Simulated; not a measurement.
## TiO: computed property card

TiO:
```
CELL_PARAMETERS angstrom
      0.00000     2.12829     2.12829
      2.12829     0.00000     2.12829
      2.12829     2.12829     0.00000
ATOMIC_POSITIONS crystal
  Ti 0.00000 0.00000 0.00000
  O  0.50000 0.50000 0.50000
```

Space group Fm-3m (No. 225), rock salt; conventional cell a = 4.257 Å, b = 4.257 Å, c = 4.257 Å, α = 90.00°, β = 90.00°, γ = 90.00°.

Method: DFT-r²SCAN with PAW potentials. Structure relaxed to zero pressure with the same functional. Other levels are named where they apply.

**Cell and energy**

```json
{
  "volume_per_atom": "9.64 Å³",
  "density": "5.50 g/cm³",
  "Formation energy from the elements (no fitted shifts)": "-238 kJ/mol of atoms"
}
```

**Electronic structure**

```json
{
  "electronic_character": "metallic (no gap)",
  "Density of states at the Fermi level": "0.60 states/eV per atom (mean over ±0.08 eV)"
}
```

**Mechanics**

```json
{
 "Bulk modulus (Birch–Murnaghan fit)": "242 GPa",
 "Pressure derivative B′": "4.4",
 "Elastic constants (relaxed ions, GPa)": "C11 = 549, C12 = 87.5, C44 = 18.1",
 "mechanical_stability": "stable (all eigenvalues of C positive)"
}
```

**Phonons**

```json
{
  "highest_zone_centre_frequency": "436 cm⁻¹",
  "zone_centre_stability": "no imaginary mode at Γ"
}
```

**Charges**

```json
{
 "bader_charges": "Ti +1.57, O -1.57 e"
}
```

The workflow started from an entry of the Crystallography Open Database (COD), which files this formula under 2 space groups. The cell is ideal rock salt with every site filled. Real TiO holds many vacancies on both the Ti and the O sites, so its density, lattice constant and formation energy differ from those of this idealised crystal. The cell was relaxed with r²SCAN under the symmetry of its start. The run is not spin-polarised. Without spin polarisation and U, an open-shell compound can come out a false metal. As this level gives no gap, shear constants depend on the k-mesh and smearing (Fermi–Dirac, 0.1 eV here). As this level gives no gap, phonon frequencies hold no LO–TO term and depend on the k-mesh and smearing (Fermi–Dirac, 0.1 eV here). The references are the lowest solids computed at this level, not always the standard phases (solids in place of the gases).

Potentials: the later of the program's two PAW sets.
